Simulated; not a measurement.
HfS$_{2}$ (CdI2 type), relaxed with LDA (plane waves, PAW): a = 3.5567 Å, b = 3.5567 Å, c = 5.6803 Å, α = 90.00°, β = 90.00°, γ = 120.00°.

| Quantity | Value |
|---|---|
| gap (eV) | 0.58 |
| ΔH_f (eV/atom) | -1.61 |
| electron conductivity mass (mₑ) | 0.48 |

Q: The same phase is relaxed and computed with PBE in the same code. What are the cell and these values now?

A: a = b = 3.652 Å, c = 6.863 Å, α = β = 90.00°, γ = 120.00°.

* **gap (eV)**: 1.25
* **ΔH_f (eV/atom)**: -1.58
* **electron conductivity mass (mₑ)**: 0.61

Relaxed far from the usual cell of the phase: HfS2, CdI2 type with PBE. Weakly bound layers, chains or molecules computed without a dispersion correction, so cells and soft constants are ill determined: HfS2, CdI2 type with LDA; HfS2, CdI2 type with PBE. All cells were relaxed under the symmetry of their starts (and spin orders); stability against distortions was not tested throughout. Rows with no word on spin ran without spin polarisation. Scalar-relativistic: spin–orbit coupling is off unless named, which matters more the heavier the elements.

Potentials: the later of the program's two PAW sets.

The program is a plane-wave DFT code.

Formation energies count from the lowest solids of the elements computed at the same level, not from gases.
